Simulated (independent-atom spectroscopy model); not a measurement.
X-ray fluorescence of Ti₂GaC

Material: Ti₂GaC, density 5.415 g/cm³ (from a DFT-relaxed cell). Calculated with the Sherman equation for a thick sample under monochromatic light: primary fluorescence only, ideal detector. Only a fixed set of main lines is modelled (Kα, Kβ; from Sc Lℓ, Lη, Lα, Lβ1-4,6,15, Lγ1-3; from Gd Mα and Mβ, which are rough), and Siegbahn partners within 80 eV are merged at their weighted mean. Lines under 1 keV or 0.3 % are left out.

Conditions: 17.479 keV photons, incidence 60°, take-off 40° from the surface.

| energy (keV) | assignment | relative intensity | depth (μm) |
| --- | --- | --- | --- |
| 4.509 | Ti Kα1,2 | 14.5 | 5.8 |
| 4.932 | Ti Kβ1,3 | 2.3 | 7.2 |
| 9.243 | Ga Kα1,2 | 100.0 | 10 |
| 10.263 | Ga Kβ1,3 | 17.5 | 13 |

The depth is the 1/e sampling depth of each line in this geometry.

Q: How do the shares of the listed intensity compare with the atomic fractions?

A: Ga: 87.5 % of the intensity, 25.0 % of the atoms; Ti: 12.5 % of the intensity, 50.0 % of the atoms. Excitation, fluorescence yield and absorption in the matrix differ from line to line. No peak is listed for C (not excited, outside the range or under the cut).
